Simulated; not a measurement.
Gd:
```cif
data_Gd2
_chemical_formula_sum 'Gd2'
_space_group_name_H-M_alt 'P 1'
_space_group_IT_number 1
_cell_length_a 3.64028
_cell_length_b 3.64028
_cell_length_c 5.90789
_cell_angle_alpha 90.000
_cell_angle_beta 90.000
_cell_angle_gamma 120.000
loop_
_space_group_symop_operation_xyz
  'x, y, z'
loop_
_atom_site_label
_atom_site_type_symbol
_atom_site_fract_x
_atom_site_fract_y
_atom_site_fract_z
_atom_site_occupancy
Gd1 Gd 0.33333 0.66667 0.75000 1
Gd2 Gd 0.66667 0.33333 0.25000 1
```
Starting moments (μB, in the order of the atoms Gd Gd): 7.9 7.9.

Relaxed with r²SCAN.

Task: Which orbitals make up the states near the Fermi level in r²SCAN in a plane-wave PAW code?

Result: Within 0.5 eV of the Fermi level: Gd 5d 84 %, Gd 6s 6 %. Projections are on Löwdin-orthogonalised atomic valence shells; empty p or d shells of many metals are not among them.

Task: Tabulate the density of states.

Result: States/eV per cell of 2 atoms, in 0.25 eV bins, energy from the Fermi level.

```csv
E (eV),total,Gd 4f,Gd 5d,Gd 6s
-6.10,0.00,0.00,0.00,0.00
-5.85,56.00,55.94,0.03,0.02
-5.60,0.01,0.00,0.00,0.01
-5.35,0.06,0.00,0.00,0.05
-5.10,0.09,0.00,0.00,0.08
-4.85,0.12,0.00,0.00,0.11
-4.60,0.14,0.00,0.01,0.13
-4.35,0.18,0.00,0.01,0.15
-4.10,0.21,0.00,0.02,0.17
-3.85,0.29,0.00,0.04,0.23
-3.60,0.37,0.00,0.06,0.29
-3.35,0.46,0.00,0.11,0.33
-3.10,0.61,0.00,0.19,0.39
-2.85,0.97,0.00,0.46,0.46
-2.60,1.04,0.00,0.55,0.44
-2.35,1.03,0.00,0.58,0.40
-2.10,1.19,0.00,0.75,0.39
-1.85,1.59,0.00,1.16,0.37
-1.60,1.65,0.00,1.25,0.34
-1.35,2.52,0.01,2.02,0.39
-1.10,2.49,0.02,2.03,0.33
-0.85,3.21,0.04,2.70,0.29
-0.60,3.22,0.06,2.74,0.24
-0.35,1.52,0.03,1.29,0.11
-0.10,1.10,0.03,0.94,0.07
0.15,1.38,0.05,1.17,0.08
0.40,2.96,0.19,2.47,0.17
0.65,3.72,0.47,2.87,0.18
0.90,5.64,1.76,3.36,0.24
1.15,10.76,7.61,2.68,0.20
1.40,37.94,35.48,2.05,0.10
1.65,9.75,6.99,2.58,0.08
1.90,3.43,1.10,2.16,0.07
2.15,3.47,0.61,2.64,0.09
2.40,3.57,0.47,2.79,0.15
2.65,3.21,0.26,2.59,0.17
2.90,2.98,0.17,2.47,0.12
3.15,2.39,0.10,2.15,0.05
3.40,1.82,0.05,1.66,0.04
3.65,1.67,0.03,1.53,0.05
3.90,1.93,0.03,1.75,0.08
4.15,2.19,0.03,2.00,0.08
```

Space group P6_3/mmc (hcp (Mg type)). The r²SCAN relaxation kept the symmetry of its start. The final state is ferromagnetic, chosen from 4 collinear starts compared on coarse meshes (ties went to the first, and starts can fall back to one state), not a proven ground state. Textbook magnetic order: ferromagnetic. The half-filled 4f shell of each atom fills one spin channel, which leaves no choice of 4f orbital occupation within this spin state. No Hubbard U is applied. Spin–orbit coupling is left out wherever it is not named.

Potentials: the earlier of the program's two PAW sets. The files were generated under PBE; for other functionals the program regenerates the frozen cores, and for LDA and PBEsol the local potential too.
